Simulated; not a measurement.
A run. Input:

Input:
```yaml
crystal:
  lattice:
    - [-2.615, 2.615, 2.615]
    - [2.615, -2.615, 2.615]
    - [2.615, 2.615, -2.615]
  atoms:
    - { symbol: K, position: [0.0, 0.0, 0.0] }
kpoints:
  mp_grid: { grid: [9, 9, 9] }
basis: { xc_grid: 2 }
hamiltonian:
  xc: lda
  pseudopotentials: { kind: paw }
scf:
  occupations: { method: gaussian, width: 0.1 }
relax:
  f_tol: 0.02
  max_steps: 150
  cell: {}
output: { eigenvalues: true }
```

Output (shortened):

```
Pseudopotential: K, paw, valence charge 9
Functional definition: SPW92
Crystal: 1 atoms, lattice volume = 71.528 Å³
Basis set: ecut = 420 eV, 1433 PW (Γ), exchange–correlation on 64×64×64 points (8 copies of the dense FFT grid, shifted against one another)
Bands: 9, of which v1, the nominal top of the filled ones, is band 5 counted from 1 (4 counted from 0)
Symmetry: 48 space group operations
Space group: Im-3m (ITA 229), of the structure as read, at distance tolerance 4.2e-5 Å
k-points: 35 of 729
SCF iter   1: F=—  HF=-1496.246290 eV  |F-HF|=—  |Δ(HF+E_count)|=         —  Δρ=3.25e-3  dr2=2.70e-3  ethr=1.77e-3  ⟨swp⟩=5.2  Hψ=2293  notcnv=0
preconditioner: auto → none
SCF iter   2: F=—  HF=-1496.245576 eV  |F-HF|=—  |Δ(HF+E_count)|=   7.14e-4  Δρ=1.61e-3  dr2=5.10e-4  ethr=3.00e-5  ⟨swp⟩=2.1  Hψ=708  notcnv=0
SCF iter   3: F=—  HF=-1496.245554 eV  |F-HF|=—  |Δ(HF+E_count)|=   2.20e-5  Δρ=2.59e-4  dr2=3.26e-5  ethr=5.66e-6  ⟨swp⟩=2.0  Hψ=411  notcnv=0
SCF iter   4: F=—  HF=-1496.245548 eV  |F-HF|=—  |Δ(HF+E_count)|=   6.13e-6  Δρ=3.84e-5  dr2=7.70e-7  ethr=3.63e-7  ⟨swp⟩=2.7  Hψ=458  notcnv=0
iter 5 did not close the SCF: its close was put off for the readings that it lacked (scf_convergence_deferred on its scf_iter line)
SCF iter   5: F=-1496.245548 eV  HF=-1496.245548 eV  |F-HF|=5.66e-8  |Δ(HF+E_count)|=   7.40e-8  Δρ=1.05e-5  dr2=6.45e-8  ethr=8.56e-9  ⟨swp⟩=2.0  Hψ=462  notcnv=0
SCF iter   6: F=-1496.245548 eV  HF=-1496.245548 eV  |F-HF|=2.37e-9  |Δ(HF+E_count)|=   3.02e-8  Δρ=2.09e-6  dr2=2.61e-9  ethr=7.17e-10  ⟨swp⟩=3.2  Hψ=1273  notcnv=0
SCF 1 converged in 6 iterations: F = -1496.245548 eV  dr2 = 2.61e-9
relax step   1: F+E_penalty+E_count = -1496.24554766 eV  Δ(F+E_penalty+E_count) = +0.000e0 eV  max|allowed force component| = 0.000e0 eV/Å  Δτ_max = 0.0000 Å  P = -0.402 GPa  Ω = 71.528 Å³  (6 SCF iters, dr2 threshold 1.00e-7 eV, accepted)
Crystal: 1 atoms, lattice volume = 70.675 Å³
Basis set: ecut = 420 eV, 1409 PW (Γ), exchange–correlation on 64×64×64 points (8 copies of the dense FFT grid, shifted against one another)
iter 1 solved again at ethr=6.89e-8 eV; its pass at ethr=3.10e-3 eV (dr2=6.21e-6 eV) is discarded
SCF iter   1: F=—  HF=-1496.247606 eV  |F-HF|=—  |Δ(HF+E_count)|=         —  Δρ=6.65e-5  dr2=4.40e-6  ethr=6.89e-8  ⟨swp⟩=2.1  Hψ=2665  notcnv=0
preconditioner: auto → none
SCF iter   2: F=—  HF=-1496.247604 eV  |F-HF|=—  |Δ(HF+E_count)|=   1.82e-6  Δρ=3.64e-5  dr2=7.30e-7  ethr=4.89e-8  ⟨swp⟩=2.0  Hψ=438  notcnv=0
SCF iter   3: F=-1496.247604 eV  HF=-1496.247604 eV  |F-HF|=7.66e-9  |Δ(HF+E_count)|=   3.04e-7  Δρ=4.04e-6  dr2=1.50e-8  ethr=1.11e-9  ⟨swp⟩=3.0  Hψ=1086  notcnv=0
SCF 2 converged in 3 iterations: F = -1496.247604 eV  dr2 = 1.50e-8
relax step   2: F+E_penalty+E_count = -1496.24760380 eV  Δ(F+E_penalty+E_count) = -2.056e-3 eV  max|allowed force component| = 0.000e0 eV/Å  Δτ_max = 0.0000 Å  P = -0.366 GPa  Ω = 70.675 Å³  energy of the carried Pulay correction = +9.484e-6 eV  (3 SCF iters, …
Crystal: 1 atoms, lattice volume = 62.968 Å³
Basis set: ecut = 420 eV, 1253 PW (Γ), exchange–correlation on 64×64×64 points (8 copies of the dense FFT grid, shifted against one another)
iter 1 solved again at ethr=5.34e-6 eV; its pass at ethr=3.10e-3 eV (dr2=4.80e-4 eV) is discarded
SCF iter   1: F=—  HF=-1496.255805 eV  |F-HF|=—  |Δ(HF+E_count)|=         —  Δρ=7.01e-4  dr2=4.73e-4  ethr=5.34e-6  ⟨swp⟩=1.4  Hψ=2873  notcnv=0
preconditioner: auto → Kerker (q_TF=auto, 1.973 Å⁻¹)
SCF iter   2: F=—  HF=-1496.255677 eV  |F-HF|=—  |Δ(HF+E_count)|=   1.28e-4  Δρ=4.57e-4  dr2=2.24e-4  ethr=5.26e-6  ⟨swp⟩=1.0  Hψ=315  notcnv=0
SCF iter   3: F=—  HF=-1496.255568 eV  |F-HF|=—  |Δ(HF+E_count)|=   1.09e-4  Δρ=9.73e-5  dr2=7.74e-6  ethr=2.49e-6  ⟨swp⟩=2.1  Hψ=436  notcnv=0
SCF iter   4: F=—  HF=-1496.255570 eV  |F-HF|=—  |Δ(HF+E_count)|=   2.41e-6  Δρ=2.18e-5  dr2=3.66e-7  ethr=8.60e-8  ⟨swp⟩=1.0  Hψ=315  notcnv=0
SCF iter   5: F=-1496.255571 eV  HF=-1496.255571 eV  |F-HF|=1.81e-8  |Δ(HF+E_count)|=   3.25e-7  Δρ=4.12e-6  dr2=1.08e-8  ethr=1.11e-9  ⟨swp⟩=5.0  Hψ=1672  notcnv=0
SCF 3 converged in 5 iterations: F = -1496.255571 eV  dr2 = 1.08e-8
relax step   3: F+E_penalty+E_count = -1496.25557062 eV  Δ(F+E_penalty+E_count) = -7.967e-3 eV  max|allowed force component| = 0.000e0 eV/Å  Δτ_max = 0.0000 Å  P = +0.081 GPa  Ω = 62.968 Å³  energy of the carried Pulay correction = +1.006e-4 eV  (5 SCF iters, …
Crystal: 1 atoms, lattice volume = 64.238 Å³
iter 1 solved again at ethr=1.96e-7 eV; its pass at ethr=3.10e-3 eV (dr2=1.76e-5 eV) is discarded
SCF iter   1: F=—  HF=-1496.255834 eV  |F-HF|=—  |Δ(HF+E_count)|=         —  Δρ=1.28e-4  dr2=1.73e-5  ethr=1.96e-7  ⟨swp⟩=2.1  Hψ=2708  notcnv=0
preconditioner: auto → Kerker (q_TF=auto, 1.966 Å⁻¹)
SCF iter   2: F=—  HF=-1496.255830 eV  |F-HF|=—  |Δ(HF+E_count)|=   4.67e-6  Δρ=8.51e-5  dr2=8.30e-6  ethr=1.92e-7  ⟨swp⟩=1.0  Hψ=315  notcnv=0
SCF iter   3: F=—  HF=-1496.255826 eV  |F-HF|=—  |Δ(HF+E_count)|=   3.51e-6  Δρ=1.74e-5  dr2=3.29e-7  ethr=9.22e-8  ⟨swp⟩=2.0  Hψ=424  notcnv=0
SCF iter   4: F=—  HF=-1496.255826 eV  |F-HF|=—  |Δ(HF+E_count)|=   3.69e-8  Δρ=4.76e-6  dr2=1.70e-8  ethr=3.65e-9  ⟨swp⟩=2.0  Hψ=415  notcnv=0
SCF iter   5: F=-1496.255826 eV  HF=-1496.255826 eV  |F-HF|=8.34e-10  |Δ(HF+E_count)|=   1.37e-8  Δρ=8.18e-7  dr2=4.70e-10  ethr=1.83e-10  ⟨swp⟩=3.5  Hψ=787  notcnv=0
SCF 4 converged in 5 iterations: F = -1496.255826 eV  dr2 = 4.70e-10
relax step   4: F+E_penalty+E_count = -1496.25582626 eV  Δ(F+E_penalty+E_count) = -2.556e-4 eV  max|allowed force component| = 0.000e0 eV/Å  Δτ_max = 0.0000 Å  P = -0.011 GPa  Ω = 64.238 Å³  energy of the carried Pulay correction = +8.487e-5 eV  (5 SCF iters, …
Crystal: 1 atoms, lattice volume = 64.238 Å³
Basis set: ecut = 420 eV, 1253 PW (Γ), exchange–correlation on 60×60×60 points (8 copies of the dense FFT grid, shifted against one another)
iter 1 solved again at ethr=1.51e-7 eV; its pass at ethr=3.10e-3 eV (dr2=1.36e-5 eV) is discarded
SCF iter   1: F=—  HF=-1496.255776 eV  |F-HF|=—  |Δ(HF+E_count)|=         —  Δρ=4.35e-5  dr2=1.50e-7  ethr=1.51e-7  ⟨swp⟩=3.4  Hψ=3276  notcnv=0
preconditioner: auto → Kerker (q_TF=auto, 1.966 Å⁻¹)
SCF iter   2: F=—  HF=-1496.255776 eV  |F-HF|=—  |Δ(HF+E_count)|=   1.20e-7  Δρ=2.25e-5  dr2=3.83e-8  ethr=1.66e-9  ⟨swp⟩=1.7  Hψ=365  notcnv=0
SCF iter   3: F=—  HF=-1496.255776 eV  |F-HF|=—  |Δ(HF+E_count)|=   1.88e-9  Δρ=3.79e-7  dr2=5.65e-11  ethr=4.26e-10  ⟨swp⟩=1.6  Hψ=335  notcnv=0
SCF iter   4: F=—  HF=-1496.255776 eV  |F-HF|=—  |Δ(HF+E_count)|=  4.87e-11  Δρ=1.31e-7  dr2=1.74e-11  ethr=1.00e-12  ⟨swp⟩=5.0  Hψ=1088  notcnv=0
SCF iter   5: F=-1496.255776 eV  HF=-1496.255776 eV  |F-HF|=1.36e-12  |Δ(HF+E_count)|=  1.00e-11  Δρ=5.03e-8  dr2=2.96e-12  ethr=1.00e-12  ⟨swp⟩=4.4  Hψ=946  notcnv=0
SCF 5 converged in 5 iterations: F = -1496.255776 eV  dr2 = 2.96e-12
relax step   5: F+E_penalty+E_count = -1496.25577576 eV  Δ(F+E_penalty+E_count) = +5.049e-5 eV  max|allowed force component| = 0.000e0 eV/Å  Δτ_max = 0.0000 Å  P = -0.013 GPa  Ω = 64.238 Å³  stress off target by 1.25e-2 GPa  SCF on the basis re-selected at …
basis re-selected at this cell: Δ(F+E_penalty+E_count) = +5.049e-5 eV, ΔP = -0.001 GPa vs the last step
SCF converged after 5 iterations
Stability not checked: this state was not tested for a lower state beside it, because too few of the mixer's solves of this state at the end of the SCF gave a …
Free energy (F): -1496.255776 eV
Harris-Foulkes:  -1496.255776 eV  (|F-HF|=1.36e-12)
Internal energy: -1496.252385 eV  (E = F + TS)
E sigma→0 (E₀):  -1496.254080 eV
Entropy (-TS):   -0.003391 eV (-3.391 meV/atom)
Fermi energy:    2.143259 eV
--- Per-component energies (eV) ---
  E_band       = -137.987614
  E_kinetic    = 251.920377
  E_local      = -725.276670  (includes V_loc(G=0)·N_el)
  E_nonlocal   = 15.791300
  E_hartree    = 255.857916
  E_xc         = -131.454795
  E_vxc        = -161.540982  (∫ρ·V_xc dr)
  E_paw        = -742.741711  (= ΣΔE_a)
  E_vpaw       = -30.597437  (= ΣTr[D̂ρ^β])
  E_aug_tail   = -0.000003  (compensation charges beyond the density's cutoff)
  E_ewald      = -420.606299
  E_core_change = 0.257500  (= ΣΔE_core)
  E_smearing   = -0.003391  (= −TS)
  E_closure    =  0.000000  (closes the sum)
  Σ components = -1496.255776   (vs F -1496.255776, Δ=0.00e0)
  [band-id]    e_kinetic+e_local+e_nonlocal+2·e_hartree+e_vxc+e_vpaw+e_augmentation_tail = -137.987583   (vs E_band -137.987614, Δ=3.13e-5)
--- Forces (eV/Å), atoms counted from 1 ---
  atom   1  K      0.00000000     0.00000000     0.00000000
  max |Σ_I F_I| component: 0.0 eV/Å
--- Stress (GPa, compression-positive) ---
       -0.012508       0.000000       0.000000
        0.000000      -0.012508       0.000000
        0.000000       0.000000      -0.012508
  P = ⅓ Tr σ = -0.0125 GPa (-0.125 kbar)
--- Band table (eV; the first three rows and the last of 35) ---
  k-point 0: bands = ["-29.6510", "-13.2789", "-13.2789", "-13.2789", "-0.2223", "6.4206", "6.4206", "6.4206", "7.4343"]
  k-point 1: bands = ["-29.6500", "-13.2924", "-13.2832", "-13.2789", "-0.0501", "6.1897", "6.2292", "6.5640", "7.2160"]
  k-point 2: bands = ["-29.6475", "-13.3262", "-13.2943", "-13.2789", "0.4492", "5.3726", "5.8350", "6.9855", "7.2112"]
  k-point 34: bands = ["-29.6367", "-13.3586", "-13.3563", "-13.3563", "3.5869", "3.8004", "5.8871", "5.9256", "5.9256"]
--- Relaxed structure (4 steps of the walk, 4 accepted, 1 SCFs on fresh bases) ---
  F+E_penalty+E_count = -1496.25577576 eV   max|allowed force component| = 0.000e0 eV/Å   (the final SCF, on the basis selected at the relaxed cell)
  cell:  # Å, volume = 64.2381 Å³
    - [-2.522963520432207, 2.522963520432207, 2.522963520432207]
    - [2.522963520432207, -2.522963520432207, 2.522963520432207]
    - [2.522963520432207, 2.522963520432207, -2.522963520432207]
  atoms:
    - { symbol: K, position: [0.0, 0.0, 0.0] }
```

Cost: roughly 8 core-seconds on shared cores.

The LDA relaxation kept the symmetry of its start.

Potentials: the later of the program's two PAW sets.

The program is a plane-wave DFT code.
